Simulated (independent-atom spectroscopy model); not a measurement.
Simulated: angle-resolved photoelectron peak ratio of a uniform film on a substrate, with effective attenuation lengths from TPP-2M inelastic mean free paths (nominal band gaps) corrected for elastic scattering by the single-scattering albedo, Dirac-Hartree-Slater cross sections, magic-angle geometry in the dipole approximation. Angles are from the surface normal. Film SnO₂ (6.43 g/cm³) on SiO₂ (2.2 g/cm³), photon energy 1486.7 eV, peaks Sn 3d5/2 (film) and Si 2s (substrate).

Attenuation lengths: 1.52 nm for the film peak in the film, 1.94 nm for the substrate peak in the film and 3.46 nm in the substrate.

**Question.** The model is R = R∞·[1 − exp(−d/(L_f cos θ))]/exp(−d/(L_s cos θ)), with L_f and L_s the lengths of the film and substrate peaks in the film, and R∞ = 7.785 the ratio of the two bulk signals. How thick is the film?

```csv
emission angle (°),film/substrate ratio
0,22.8
10,23.4
20,25.4
30,29.3
40,37.0
45,43.5
50,53.4
55,69.5
```

**Answer.** d = 2.5 nm. At normal emission 1 − exp(−d/L_f) = 0.807 and exp(−d/L_s) = 0.275, which gives R ≈ 22.8.
